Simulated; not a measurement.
A starting guess for SnGe:

```
CELL_PARAMETERS angstrom
      3.31322     0.00000     0.00000
      0.00000     3.31322     0.00000
      0.00000     0.00000     3.31322
ATOMIC_POSITIONS crystal
  Sn 0.00000 0.00000 0.00000
  Ge 0.50000 0.50000 0.50000
```

Q: What pressure does PBE in a plane-wave PAW code find here?

A: 23.6 GPa.

Q: Cell and atoms are relaxed under the start's symmetry. What changes?

A: The volume grows by 27.3 % and the energy changes by -292 meV/atom; space group Pm-3m. Structure at the end of this first relaxation, on a coarse k-mesh:
```
CELL_PARAMETERS angstrom
      3.59096     0.00000     0.00000
      0.00000     3.59096     0.00000
      0.00000     0.00000     3.59096
ATOMIC_POSITIONS crystal
  Sn 0.00000 0.00000 0.00000
  Ge 0.50000 0.50000 0.50000
```

The cell is a constructed one: a structure type filled with these elements; neither database checked (COD, Materials Project) lists it. Its standing as an ambient phase is unchecked. The PBE relaxation kept the symmetry of its start; its stability against distortions is not shown here. Scalar-relativistic: spin–orbit coupling is off unless named, which matters more the heavier the elements.

Potentials: the earlier of the program's two PAW sets.
